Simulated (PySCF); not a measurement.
C2H6N+ (SMILES C=[NH+]C): values from several kinds of calculation

```
quantity                         value                        level  conditions
--------------------------  ----------  ---------------------------  ----------
highest occupied level       -17.45 eV  CAM-B3LYP/def2-TZVPD, PySCF         [1]
highest occupied level       -17.27 eV     M06-2X/def2-TZVPD, PySCF         [2]
highest occupied level       -14.73 eV        PBE/def2-TZVPD, PySCF         [1]
mean static polarisability  29.4 bohr³  CAM-B3LYP/def2-TZVPD, PySCF         [1]
mean static polarisability  29.8 bohr³     M06-2X/def2-TZVPD, PySCF         [2]
mean static polarisability  30.3 bohr³        PBE/def2-TZVPD, PySCF         [1]
orbital gap                   10.89 eV  CAM-B3LYP/def2-TZVPD, PySCF         [1]
orbital gap                   10.53 eV     M06-2X/def2-TZVPD, PySCF         [2]
orbital gap                    5.77 eV        PBE/def2-TZVPD, PySCF         [1]
```

[1] gas phase, geometry B3LYP-D3(BJ)/def2-TZVP. [2] gas phase, geometry PBE-D3(BJ)/def2-TZVP.

Levels differ between rows, so values are not all on one footing.
